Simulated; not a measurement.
**PaS in the rocksalt structure**

Level of theory: DFT, PBE, scalar-relativistic, collinear spin; plane waves to 420 eV with PAW datasets, 10×10×10 k-mesh, Gaussian smearing of 0.05 eV. The datasets are the program's generated set soft_2.

```xyz
2
Lattice="0.0000 2.7531 2.7531 2.7531 0.0000 2.7531 2.7531 2.7531 0.0000" Properties=species:S:1:pos:R:3 pbc="T T T"
Pa    2.7531    2.7531    2.7531
S     0.0000    0.0000    0.0000
```

The cell was built from a prototype; rock salt is the usual structure of such lanthanide and actinide compounds.

Magnetic state: non-magnetic, site spin moments none.

The cell is relaxed to zero pressure at this level.

Path: Γ–X–U | K–Γ–L–W–X, with Γ = (0.000, 0.000, 0.000), X = (0.500, 0.000, 0.500), U = (0.625, 0.250, 0.625), K = (0.375, 0.375, 0.750), L = (0.500, 0.500, 0.500), W = (0.500, 0.250, 0.750) in reciprocal vectors of the calculation's cell.

Levels between -3 and 5 eV from the Fermi level at the path's named points (both spins alike):
| point | below E_F (eV) | above E_F (eV) |
| --- | --- | --- |
| Γ | -0.51 -0.51 -0.51 -0.18 | 0.73 0.73 1.24 1.24 1.24 1.48 2.51 2.51 2.51 |
| X |  | 0.45 0.49 0.72 0.72 1.07 2.05 2.05 2.50 4.06 |
| U and K | -1.64 | 0.20 0.29 0.62 0.72 1.07 1.23 2.07 4.31 4.63 4.91 |
| L | -0.22 | 0.09 0.09 0.79 0.79 1.12 1.28 3.17 3.68 3.68 |
| W | -0.77 -0.77 | 0.59 0.59 0.75 1.06 1.09 2.79 2.79 4.01 4.93 |

Question: By these bands, is it a metal or an insulator, and if it has a gap, where are the band edges on this path?

Answer: A metal: bands cross the Fermi level.

With 19 valence electrons in the calculation's cell and no magnetic order, the bands, two electrons each, can't all be full or empty: band theory demands a metal. (Only strong correlation, outside this picture, could make a Mott insulator of it.)

It took of the order of 50 core-seconds on a shared host.

These numbers lack spin–orbit coupling.
